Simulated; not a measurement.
# Zn3P: what symmetry allows forces and stress to be

```
Zn P
1.0
     3.92741    0.00000    0.00000
     0.00000    3.92741    0.00000
     0.00000    0.00000    3.86778
Zn P
3 1
Direct
  0.00000 0.50000 0.48535
  0.50000 0.00000 0.48535
  0.50000 0.50000 0.00954
  0.00000 0.00000 0.01976
```

Method: DFT PBEsol, scalar-relativistic, plane waves, PAW.

Cutoff 420 eV; k points 10×10×10 on the computed 4-atom cell (Γ-centred); Gaussian smearing, width 0.10 eV; no spin polarisation.

This distorted cell has space group P4mm, with 8 operations.

Without a calculation: in which directions can each atom feel a force?

A force must be left unchanged by every operation that keeps its atom in place, so it lies in the space that those operations leave fixed. Atoms that the group maps onto each other feel forces of one size.
```tsv
atom	site symmetry	operations at the site	equivalent to atom	allowed force (Cartesian)
Zn1	2mm.	4	1	along (0.00, 0.00, 1.00)
Zn2	2mm.	4	1	along (0.00, 0.00, 1.00)
Zn3	4mm	8	3	along (0.00, 0.00, 1.00)
P4	4mm	8	4	along (0.00, 0.00, 1.00)
```

That leaves 3 independent force components of 12, tied by 1 condition that the forces sum to zero, so 2 remain. A relaxation in this cell that keeps the symmetry moves the atoms in these directions alone.

And the stress tensor?

It must be invariant under the point group, which leaves 2 independent components: yz, xz, xy vanish; xx = yy.

Do the computed values obey this?

Yes. Forces (eV/Å):
```
Zn1  0.000  0.000  0.285
Zn2  0.000  0.000  0.285
Zn3  0.000  0.000 -0.427
P4   0.000  0.000 -0.142
```

Stress (GPa, compression positive, xx yy zz yz xz xy): -0.98 -0.98 -0.82 0.00 0.00 0.00. The program imposes the same operations on density, forces and stress, so this confirms the analysis and is no independent test of the calculation.

Timing: the PBEsol single point behind this (4 atoms in its input) took 31 s of wall time on one thread (processor not recorded). The program was a development build.
